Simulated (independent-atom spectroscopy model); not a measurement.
## Angle-resolved photoemission from 0.41 nm NbN on SiC

Simulated: angle-resolved photoelectron peak ratio of a uniform film on a substrate, with effective attenuation lengths from TPP-2M inelastic mean free paths (nominal band gaps) corrected for elastic scattering by the single-scattering albedo, Dirac-Hartree-Slater cross sections, magic-angle geometry in the dipole approximation. Angles are from the surface normal. Film NbN (7.85 g/cm³) on SiC (3.21 g/cm³), photon energy 1253.6 eV, peaks Nb 3d5/2 (film) and C 1s (substrate).

Attenuation lengths: 1.42 nm for the film peak in the film, 1.32 nm for the substrate peak in the film and 1.93 nm in the substrate.

The ratio is R = R∞·[1 − exp(−d/(L_f cos θ))]/exp(−d/(L_s cos θ)), with L_f and L_s the first two lengths and R∞ = 3.350 the ratio of the bulk signals, which holds the third.

```
emission angle (°)  film/substrate ratio
                 0                  1.15
                10                  1.17
                20                  1.24
                30                  1.36
                40                  1.58
                45                  1.74
                50                  1.97
                55                  2.28
```
